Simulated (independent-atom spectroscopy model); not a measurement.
Simulated characterisation of ZnP₄

Density 3.375 g/cm³ (from a DFT-relaxed cell); formula mass 189 g/mol; mass fractions Zn 34.5 %, P 65.5 %.

**Photoelectron survey.** Simulated without chemical shifts from Dirac-Slater cross sections, dipole angular factors and TPP-2M paths; analyser transmission is flat. The TPP-2M gap parameter is set to 0, which shortens the paths if the solid is an insulator. The tabulated P 2p energy lies about 5 eV above that of elemental phosphorus, near the values of phosphates. Listed are full shells bound by more than 14 eV, with kinetic energy above 150 eV and area above 1 % of the strongest (a doublet is listed only if both partners pass the cuts on binding and kinetic energy, and then whole if its stronger partner passes 1 %); Auger lines and the 2s levels of N, O and F are left out, and shallow levels are bands in real solids.

Conditions: photon energy 1486.7 eV, 54.7° between source and analyser.

```csv
binding energy (eV),assignment,relative intensity
16.2,P 3s,5.5
88.6,Zn 3p3/2,22.5
91.4,Zn 3p1/2,11.7
135.3,P 2p3/2,37.0
136.2,P 2p1/2,18.9
139.8,Zn 3s,12.3
189.3,P 2s,54.0
1021.8,Zn 2p3/2,100.0
1044.9,Zn 2p1/2,49.8
1196.2,Zn 2s,22.9
```

**X-ray fluorescence.** Simulated primary fluorescence of a thick homogeneous sample (Sherman equation, xraylib cascade cross sections); no secondary enhancement or detector response. Only a fixed set of main lines is modelled (Kα, Kβ; from Sc Lℓ, Lη, Lα, Lβ1-4,6,15, Lγ1-3; from Gd Mα and Mβ, which are rough), and Siegbahn partners within 80 eV are merged at their weighted mean. Lines under 1 keV or 0.3 % are left out.

Conditions: 30 keV photons, incidence 45°, take-off 45° from the surface.

```
energy (keV)  assignment  relative intensity  depth (μm)
       8.631    Zn Kα1,2               100.0          34
       9.572    Zn Kβ1,3                17.8          44
```

The depth is the 1/e sampling depth of each line in this geometry.

**X-ray optical constants.** With n = 1 − δ + iβ, δ and β are computed by summing Henke factors over the formula unit; they are rough near edges. The attenuation length counts photoabsorption alone, and no critical angle is given where β exceeds 0.3 δ.

| hν (eV) | δ | β | attenuation length (μm) | critical angle (°) |
| --- | --- | --- | --- | --- |
| 264 | 6.409e-03 | 4.856e-03 | 0.0770 | – |
| 392.4 | 3.566e-03 | 1.525e-03 | 0.165 | – |
| 514 | 2.184e-03 | 6.262e-04 | 0.307 | 3.79 |
| 834 | 8.058e-04 | 1.164e-04 | 1.02 | 2.30 |
| 1253.6 | 3.711e-04 | 8.807e-05 | 0.894 | 1.56 |
| 1486.7 | 2.729e-04 | 4.871e-05 | 1.36 | 1.34 |
| 2984.3 | 7.442e-05 | 1.176e-05 | 2.81 | 0.699 |
| 3530 | 5.400e-05 | 6.358e-06 | 4.40 | 0.595 |
| 17479.3 | 2.198e-06 | 4.474e-08 | 126 | 0.120 |

The total electron density is 0.966 per Å³.

**Core-loss edges.** Simulated for a thin specimen: atoms × partial cross section (first Born approximation, Dirac-Hartree-Slater continuum), single scattering, no white lines or giant resonances. The tabulated P 2p energy lies about 5 eV above that of elemental phosphorus, near the values of phosphates. Listed are K, p, d and f edges from 35 to 3200 eV; where a pair is split by more than 0.35 of the window only the lower edge is given, and overlap of windows is ignored.

Conditions: 300 keV beam, collection semi-angle 10 mrad, window 200 eV.

```
edge (eV)  assignment  relative intensity  cross section (b)
       89     Zn M2,3                 8.9              24100
      135      P L2,3               100.0              67500
     1022     Zn L2,3                0.63               1690
     2146         P K                0.11               75.6
```
